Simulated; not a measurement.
Here is the system:

AlRh:
```
CELL_PARAMETERS angstrom
      2.97153     0.00000     0.00000
      0.00000     2.97153     0.00000
      0.00000     0.00000     2.97153
ATOMIC_POSITIONS crystal
  Al 0.50000 0.50000 0.50000
  Rh 0.00000 0.00000 0.00000
```

This is the PBEsol-relaxed structure.

Q: All from plane-wave PAW PBEsol, unless another level is named. Predict the bulk modulus (Birch–Murnaghan fit).

A: 212 GPa.

Q: Next, the highest zone-centre frequency?

A: 289 cm⁻¹.

Space group Pm-3m (CsCl type). A made-up cell: these elements were put on the sites of a structure type; the Crystallography Open Database copy checked does not list it. Its standing as an ambient phase is unchecked. Symmetry was held in the PBEsol relaxation; of distortions, only those at the zone centre were tested. No spin polarisation was allowed. As this level gives no gap, phonon frequencies hold no LO–TO term and depend on the k-mesh and smearing (Fermi–Dirac, 0.1 eV here).

Potentials: the earlier of the program's two PAW sets. The files were generated under PBE; for other functionals the program regenerates the frozen cores, and for LDA and PBEsol the local potential too.
